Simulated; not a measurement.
An input:

Input:
```yaml
crystal:
  lattice:
    - [4.1720664929, 0.0, 0.0]
    - [0.0, 4.1720664929, 0.0]
    - [0.0, 0.0, 4.1720664929]
  atoms:
    - { symbol: In, position: [0.0, 0.0, 0.0] }
    - { symbol: Mo, position: [0.0, 0.5, 0.5] }
    - { symbol: Mo, position: [0.5, 0.0, 0.5] }
    - { symbol: Mo, position: [0.5, 0.5, 0.0] }
    - { symbol: C, position: [0.5, 0.5, 0.5] }
kpoints:
  mp_grid: { grid: [10, 10, 10] }
basis: { xc_grid: 2 }
hamiltonian:
  xc: pbesol
  pseudopotentials: { kind: paw }
scf:
  occupations: { method: gaussian, width: 0.05 }
relax:
  f_tol: 0.002
  max_steps: 60
  cell: { stress_tol: 0.015 }
output: { eigenvalues: true }
```

Problem. How many symmetry operations and irreducible k-points will the run report?

Solution. 48 operations, 56 of 1000 k-points.

Problem. With a cutoff of 420 eV, how many plane waves at Γ?

Solution. 1365.

It took roughly 27 core-seconds on shared server cores.

Space group Pm-3m (anti-perovskite). The start of the workflow was typed in or built on a structure type; neither database checked (COD, Materials Project) lists it. Whether it is the stable phase at ambient conditions was not checked. The cell was relaxed with PBEsol under the symmetry of its start; whether a distortion lowers the energy is not shown. No spin polarisation was allowed.

Potentials: the later of the program's two PAW sets.

The program is a plane-wave DFT code.
